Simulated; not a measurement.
La:
```
La
1.0
    0.00000     2.63897     2.63897
    2.63897     0.00000     2.63897
    2.63897     2.63897     0.00000
La
1
Direct
  0.00000   0.00000   0.00000
```

Relaxed with r²SCAN. Special points in fractions of this cell's reciprocal vectors: Γ (0.000, 0.000, 0.000); X (0.500, 0.000, 0.500); U (0.625, 0.250, 0.625); K (0.375, 0.375, 0.750); L (0.500, 0.500, 0.500); W (0.500, 0.250, 0.750).

**Question.** List the band energies nearest the Fermi level at these points for r²SCAN in a plane-wave PAW code.

**Answer.** In eV from the Fermi level; about four levels below and three above (degenerate sets whole), none deeper than 8.9 eV; points with the same levels are listed once.

```csv
k,below,above
Γ,-3.29,1.51 1.67 1.67 1.67
X,-2.13 -1.49,2.20 2.23 2.23
U,-1.40 -0.36,1.66 2.04 2.16
L,-1.77,1.43 1.43 1.54
W,-0.91,0.47 0.47 1.60
```

Space group Fm-3m (fcc (Cu type)). This is a known high-temperature phase of the composition, computed here at zero pressure and temperature. The r²SCAN relaxation kept the symmetry of its start; its stability against distortions is not shown here. Scalar-relativistic: spin–orbit coupling is off unless named, which matters more the heavier the elements.

Potentials: the later of the program's two PAW sets.
